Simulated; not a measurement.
Heat capacity per volume for small, fast devices

The energy that a pulse needs to warm a small volume, and the thermal time constant, scale with heat capacity per volume.

The yardstick is sapphire. A cube of 50 nm edge is warmed by 50 K from 300 K, with the heat capacity held at its 300 K value. All rows have a gap.

**Data**

Computed with a plane-wave PAW program. C_V, highest phonon, zero-point energy, vibrational entropy: LDA, harmonic phonons over the whole zone; volume per atom: LDA, relaxed cell.

The figures follow from the printed values by these rules: share of the Dulong–Petit value = C_V/24.94; C per volume = C_V/(0.6022 V); energy = C per volume × edge³ × ΔT, with 1 nm³ = 10⁻²¹ cm³.

| crystal | C_V at 300 K (J/(K·mol of atoms)) | V (Å³/atom) | highest phonon (cm⁻¹) | zero-point energy (meV/atom) | vibrational entropy at 300 K (J/(K·mol of atoms)) | share of 3R (%) | C per volume (J/(K·cm³)) | energy (fJ) |
|---|---|---|---|---|---|---|---|---|
| AlN (wurtzite) | 15.0 | 10.21 | 916 | 98 | 10.2 | 60 | 2.440 | 15 |
| 3C-SiC | 13.4 | 10.14 | 973 | 111 | 8.4 | 54 | 2.194 | 14 |
| FeS2 (Pa-3) | 19.9 | 12.30 | 485 | 64 | 16.4 | 80 | 2.687 | 17 |
| GaN (wurtzite) | 17.5 | 11.05 | 736 | 79 | 16.1 | 70 | 2.630 | 16 |
| Ga3AlN4 (Pm, mP8) | 16.9 | 10.84 | 793 | 83 | 14.6 | 68 | 2.589 | 16 |
| sapphire (α-Al2O3), reference | 15.8 | 8.32 | 898 | 93 | 10.3 | 63 | 3.154 | 20 |
| CdS (wurtzite) | 23.0 | 23.85 | 309 | 33 | 35.9 | 92 | 1.601 | 10 |
| AlP (zinc blende) | 20.5 | 20.05 | 494 | 56 | 21.2 | 82 | 1.698 | 11 |

Runs started from generated or typed cells of the structure named: AlN; 3C-SiC; GaN; sapphire; CdS; AlP. No claim is made that these are known or stable phases: Ga3AlN4 (Pm, mP8). Run without spin polarisation: FeS2. Spin–orbit coupling is left out unless named.

**Worked example**

The steps for GaN:

share of 3R: 100 × 17.5/24.94 = 70 %; heat capacity per volume: 17.5/(0.6022 × 11.05) = 2.630 J/(K·cm³); energy: 2.630 × 50³ × 50 × 10⁻⁶ = 16 fJ.

For sapphire, step by step:

1. share of 3R: 100 × 15.8/24.94 = 63 %
2. heat capacity per volume: 15.8/(0.6022 × 8.32) = 3.154 J/(K·cm³)
3. energy: 3.154 × 50³ × 50 × 10⁻⁶ = 20 fJ

**Result**

By heat capacity per volume (lowest first): CdS (1.601 ± 0.086) ≈ AlP (1.698 ± 0.091), 3C-SiC (2.194 ± 0.12), AlN (2.440 ± 0.13) ≈ Ga3AlN4 (Pm, mP8) (2.589 ± 0.14) ≈ GaN (2.630 ± 0.14) ≈ FeS2 (2.687 ± 0.14), sapphire (3.154 ± 0.17). The ± follows from allowances picked for this note (C_V 2 %, volume per atom 4 %, 3 % for the model), carried to first order and added in quadrature; ≈ joins neighbours closer than their two ± added in quadrature. On this figure 7 of 7 candidates do clearly better than the reference.

Share of 3R falls with zero-point energy in these rows (rank correlation −1.00 over 8 rows). The usual reason: stiff, high-frequency modes are frozen out at room temperature. The usual expectation is that heat capacity per volume falls with volume per atom (near the classical limit every atom holds 3k_B, so the number of atoms per volume decides). These rows show that weakly (rank correlation −0.52 over 8 rows).

**Caveats**

Constant-volume harmonic values; C_P is higher, by little in stiff crystals and by several percent in soft ones. Where several phases of a formula are at hand, those over 0.1 eV/atom above the lowest were not drawn (by r²SCAN where it compared them, else by the largest value; a layered or molecular lowest phase counts only with a dispersion term); other phases could lie lower still. Rows were sampled with a lean to familiar crystals, related or not, whatever their agreement with measurement; tables with many equal figures were not kept. Limits of the draw: crystals with a gap; no unfamiliar magnets, and cubic perovskites only if shown or known to be stable. As a rule kept out of such tables: 4f compounds, open-shell compounds run without a Hubbard term, cells found unstable in the tests at hand, cells close to a higher symmetry, and runs set to a pressure or over 12 % in volume from the crystal's fullest run.
